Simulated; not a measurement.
**From a trial cell to the properties of CmSb (rocksalt structure)**

The computed numbers are results of PBE+U (U_eff = 4 eV on Cm 5f), scalar-relativistic (collinear spin) in a plane-wave PAW code at 420 eV, 8×8×8 k-mesh, Gaussian smearing of 0.05 eV; PAW files: the program's generated set soft_2.

The cell was built from a prototype; rock salt is the usual structure of such lanthanide and actinide compounds.

The start:

```
Cm Sb
1.0
     0.00000    3.26879    3.26879
     3.26879    0.00000    3.26879
     3.26879    3.26879    0.00000
Cm Sb
1 1
Cartesian
  3.2688 3.2688 3.2688
  0.0000 0.0000 0.0000
```

Moments typed, the run going on from the state of an earlier one (μB, in the order of the atoms): 7.0, 0.0.

The first steps of the search for zero pressure:

| run | level | k-mesh | kind | V (Å³/atom) | P (GPa) | gap on the mesh (eV) | largest moment (μB) |
| --- | --- | --- | --- | --- | --- | --- | --- |
| 1 | PBE+U | 8×8×8 | fixed cell | 34.93 | -4.2 | metal | 6.96 |
| 2 | PBE+U | 8×8×8 | fixed cell | 33.96 | -3.1 | metal | 6.95 |

Problem. At which volume does PBE+U reach zero pressure?

Solution. 31.89 Å³/atom, about 8.7 % under the start.

The steps that followed:

| run | level | k-mesh | kind | V (Å³/atom) | P (GPa) | E − E(final) (meV/atom) | gap on the mesh (eV) | largest moment (μB) |
| --- | --- | --- | --- | --- | --- | --- | --- | --- |
| 3 | PBE+U | 8×8×8 | fixed cell | 32.26 | -0.6 | 0.7 | metal | 6.93 |
| 4 | PBE+U | 8×8×8 | fixed cell | 31.89 | 0.0 | 0.0 | metal | 6.92 |

Cell and atoms are those of this level's equilibrium.

The final structure (symmetry read at 0.01 Å). The structure is cubic, space group Fm-3m (No. 225). Conventional cell: a = 6.342 Å, b = 6.342 Å, c = 6.342 Å, α = 90.00°, β = 90.00°, γ = 90.00°. Around Cm (site symmetry m-3m) lie 6 Sb at 3.17 Å. Around Sb (site symmetry m-3m) lie 6 Cm at 3.17 Å. (Shells end 15 % past the nearest neighbour.)

- Of 6 converged starts of the open shells, 6 reached the lowest state found.
- Among 5 magnetic starts the lowest energy, to 0.5 meV/atom, came from: antiferromagnetic, doubled cell, propagation vector (0, 0, 1/2). The next state (ferromagnetic) lies 1.0 meV/atom higher.
- At the final geometry the gap, band path included, is zero (metallic) and the site spin moments are Cm 6.92; Sb -0.12 μB.
- The equation of state gives B0 = 56 GPa.
- The runs in the table took roughly 1.1 core-minutes.

**What lies behind the numbers.**

Formal charges Cm³⁺, Sb³⁻ leave Cm³⁺ with an open 5f⁷ shell. The run still finds no gap: within 0.1 eV of the Fermi level the projected states are 51 % Sb 5p, 42 % Cm 6d.

Bader charges against formal ones: Cm +1.40 (+3), Sb −1.40 (−3). The cations give up 47 % of the formal charge; Bader charges stay under formal ones because the anions' density reaches into the cations' basins, the more so the higher the formal charge and the softer the anion.

Spin–orbit coupling, which matters for such heavy elements, is left out. The run wasn't fully tested for a lower electronic state. Site moments are of spin, integrated over atomic spheres.
